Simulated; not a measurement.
## TiOs: stiffness from a series of strains

```yaml
crystal:
  lattice:
    - [3.08000, 0.00000, 0.00000]
    - [0.00000, 3.08000, 0.00000]
    - [0.00000, 0.00000, 3.08000]
  atoms:
    - { symbol: Ti, position: [0.50000, 0.50000, 0.50000] }
    - { symbol: Os, position: [0.00000, 0.00000, 0.00000] }
```

Atoms are numbered in the order listed.

The conventional cell has a = 3.080 Å, b = 3.080 Å, c = 3.080 Å, α = 90.00°, β = 90.00°, γ = 90.00°. Ti (atom 1) has 8 Os at 2.67 Å as nearest neighbours. Os (atom 2) has 8 Ti at 2.67 Å as nearest neighbours.

The geometry is COD entry 1537945, unchecked; take it as a test cell.

No spin–orbit coupling, which matters for the heavy atoms here.

Computed with an electronic-structure code, DFT, PBEsol, all-electron LAPW, scalar-relativistic.

The runs use a Γ-centred 13×13×13 k mesh, Fermi–Dirac smearing of 0.03 eV, basis error target 0.5 meV/atom, no spin polarisation.

The strain is applied along the Cartesian axes of the cell as listed (the other components stay zero). Fractional coordinates are held (clamped ions).

σ is the change of stress from the unstrained cell, whose pressure is -4.60 GPa (positive in compression); in σ tension is positive, so slopes are stress–strain coefficients at that pressure. In a metal the k mesh adds noise.

Only quantities that a quadratic follows smoothly over the whole series are listed; rougher ones are left out.

```
    εzz  σzz (GPa)  σxx (GPa)
-0.0200     -10.07      -2.87
 0.0000       0.00       0.00
 0.0100       4.53       1.33
 0.0200       8.74       2.59
```

Problem. Fit the series and read off the stiffness at zero strain.

Solution. Least-squares fits y = p0 + p1 x + p2 x² to the rows give σzz (GPa): p1 = 470, p2 = -1700; σxx (GPa): p1 = 137, p2 = -350. So C11 = 470 GPa and C12 = 137 GPa, which gives B = (C11 + 2 C12)/3 = 248 GPa.

Problem. One run, at εzz = -0.0100, is withheld. Predict its row.

Solution. The fits give -4.87, -1.40; the run gave -4.87, -1.40.

Time and hardware: 5 timed runs behind this (inputs of 2 atoms) needed 28 to 50 s of wall time each (median 48 s), on one thread of Intel Xeon Platinum 8488C (Sapphire Rapids). Launch command: `dft run input.yaml --threads 1 --pin off --max-ram 3072MiB --backend cpu --events-out ev --progress --plain --runs-dir out`. The hosts were shared, and the program was a development build.
